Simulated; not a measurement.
AlB₂ in space group P6/mmm (No. 191; Al on 1a, B on 2d), a = 2.998 Å, b = 2.998 Å, c = 3.263 Å, α = 90.00°, β = 90.00°, γ = 120.00°.

Relaxed with PBEsol.

Task: Decompose the optical modes at the zone centre into irreducible representations, and say which are infrared and Raman allowed.

Result: Point group 6/mmm: Γ_opt = A2u + B1g + E1u + E2g. Infrared: A2u, E1u. Raman: E2g.

Task: Assign frequencies (DFPT, plane-wave PAW PBEsol).

Result: E1u 298, A2u 426, B1g 498, E2g 982 cm⁻¹.

Subscripts of B labels follow the axes of the standard setting.

The PBEsol relaxation kept the symmetry of its start. As this level gives no gap, phonon frequencies hold no LO–TO term and depend on the k-mesh and smearing (Fermi–Dirac, 0.1 eV here).

Potentials: the earlier of the program's two PAW sets. The files were generated under PBE; for other functionals the program regenerates the frozen cores, and for LDA and PBEsol the local potential too.
